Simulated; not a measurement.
Problem. Name crystals whose computed values (the unnamed program at the PBEsol level (PAW)) fall in these windows: highest Γ mode, no LO–TO term (cm⁻¹) 340 to 440; B₀ by P(V) fit (GPa) 320 to 390; G_Hill (GPa) 120 to 150.

Solution. 

| crystal | highest Γ mode, no LO–TO term (cm⁻¹) | B₀ by P(V) fit (GPa) | G_Hill (GPa) |
|---|---|---|---|
| TaN, rock salt | 411 | 357 | 135 |
Others may fit too.

Not the usual ambient phase: TaN, rock salt. The cell was relaxed under the symmetry of its start. Named crystals with no word on spin ran without spin polarisation. Spin–orbit coupling is left out wherever it is not named.

Potentials: the earlier of the program's two PAW sets. The files were generated under PBE; for other functionals the program regenerates the frozen cores, and for LDA and PBEsol the local potential too.
